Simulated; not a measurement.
ScAu:
```
ScAu
1.0
    3.38446     0.00000     0.00000
    0.00000     3.38446     0.00000
    0.00000     0.00000     3.38446
Sc Au
1 1
Direct
  0.50000   0.50000   0.50000
  0.00000   0.00000   0.00000
```

Relaxed with r²SCAN. Special points in fractions of this cell's reciprocal vectors: Γ (0.000, 0.000, 0.000); X (0.000, 0.500, 0.000); M (0.500, 0.500, 0.000); R (0.500, 0.500, 0.500).

Question: List the band energies nearest the Fermi level at these points for r²SCAN (plane waves, PAW).

Answer: In eV from the Fermi level; about four levels below and three above (degenerate sets whole), none deeper than 8.9 eV; points with the same levels are listed once.

| k | below | above |
|---|---|---|
| Γ | -6.21 -6.21 -4.61 -4.61 -4.61 | 1.01 1.01 2.95 2.95 2.95 |
| X | -4.97 -4.97 -4.41 -3.59 -2.90 | 0.12 1.06 1.06 |
| M | -3.76 -2.37 -0.35 -0.35 | 1.46 2.76 2.76 |
| R | -3.72 -3.72 -1.58 -1.58 -1.58 | 1.36 3.41 3.41 |

Space group Pm-3m (CsCl type). The first step of the workflow began from a Materials Project structure, measured or hypothetical; the Crystallography Open Database files this formula in space group No. 221, but the cells were not matched. Its standing as an ambient phase is unchecked. Symmetry was held in the r²SCAN relaxation; its stability against distortions is not shown here. The run is not spin-polarised. Scalar-relativistic: spin–orbit coupling is off unless named, which matters more the heavier the elements.

Potentials: the later of the program's two PAW sets.
